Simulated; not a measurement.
Pd:
```xyz
4
Lattice="2.7359 0.0000 0.0000 -1.3680 2.3694 0.0000 0.0000 0.0000 9.0052" Properties=species:S:1:pos:R:3 pbc="T T T"
Pd     0.0000     0.0000     0.0000
Pd     0.0000     0.0000     4.5026
Pd     0.0000     1.5796     2.2513
Pd     1.3680     0.7898     6.7539
```
The run started spin-polarised and ended ferromagnetic.

Relaxed with PBEsol. Special points in fractions of this cell's reciprocal vectors: Γ (0.000, 0.000, 0.000); M (0.500, 0.000, 0.000); K (0.333, 0.333, 0.000); A (0.000, 0.000, 0.500); L (0.500, 0.000, 0.500); H (0.333, 0.333, 0.500).

### Question
List the band energies nearest the Fermi level at these points for plane-wave PAW PBEsol.

### Answer
In eV from the Fermi level; about four levels below and three above (degenerate sets whole), none deeper than 8.9 eV; … stands for higher levels left out; points with the same levels are listed once.

| k | below | above |
|---|---|---|
| Γ ↑ | -0.82 -0.82 -0.23 -0.23 | 0.80 7.13 14.15 |
| M ↑ | -0.13 -0.11 -0.09 -0.03 | 0.07 0.09 0.10 |
| K ↑ | -0.61 -0.50 -0.50 -0.31 | 5.93 5.93 6.06 |
| A ↑ | -0.48 -0.48 -0.48 -0.48 | 9.81 9.81 … |
| L ↑ | -0.62 -0.62 -0.09 -0.09 | 0.07 0.07 2.38 2.38 |
| H ↑ | -0.46 -0.46 -0.27 -0.27 | 6.22 6.22 6.37 6.37 |
| Γ ↓ | -0.63 -0.63 -0.03 -0.03 | 0.81 7.26 … |
| M ↓ | -2.43 -2.07 -1.56 -1.55 | 0.05 0.10 0.12 |
| K ↓ | -0.40 -0.28 -0.28 -0.10 | 6.02 6.02 6.15 |
| A ↓ | -0.29 -0.29 -0.29 -0.29 | … |
| L ↓ | -1.05 -1.05 -0.44 -0.44 | 0.13 0.13 0.29 0.29 |
| H ↓ | -0.24 -0.24 -0.06 -0.06 | 6.30 6.30 6.46 6.46 |

Space group P6_3/mmc (dhcp (α-La type)). The first step of the workflow began from a Materials Project structure, measured or hypothetical; the Crystallography Open Database copy checked does not list it. It is not the phase usual at ambient conditions (space group No. 225). The cell was relaxed with PBEsol under the symmetry of its start; whether a distortion lowers the energy is not shown. Spin order of the final state: ferromagnetic, the only order run, not a proven ground state. The levels are for a 17×17×5 k-mesh with 0.1 eV Gaussian smearing, which gives 1.04 μB per cell; a 14×14×4 mesh with 0.05 eV smearing gives 1.40 μB in nearly the same cell, so the size of the spin splitting is not converged. Spin–orbit coupling is left out wherever it is not named.

Potentials: the later of the program's two PAW sets.
